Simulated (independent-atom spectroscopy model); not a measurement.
**Neutron scattering length density of K₂SnBr₆**

Material: K₂SnBr₆, density 3.703 g/cm³ (from a DFT-relaxed cell). Computed from tabulated neutron scattering lengths and cross sections; absorption goes as the wavelength, and magnetic scattering is left out.

Wavelength 1.798 Å.

```
Scattering length density                                : 1.79 × 10⁻⁶ Å⁻²
Critical q                                               : 0.00949 Å⁻¹
Absorption coefficient                                   : 0.152 cm⁻¹
Incoherent coefficient                                   : 0.00383 cm⁻¹
N × coherent cross section (no crystal structure)        : 0.142 cm⁻¹
1/e length, absorption and incoherent                    : 64.0 mm
X-ray scattering length density at Cu Kα (rₑNΣf₁, Henke) : 27.4 × 10⁻⁶ Å⁻²
```
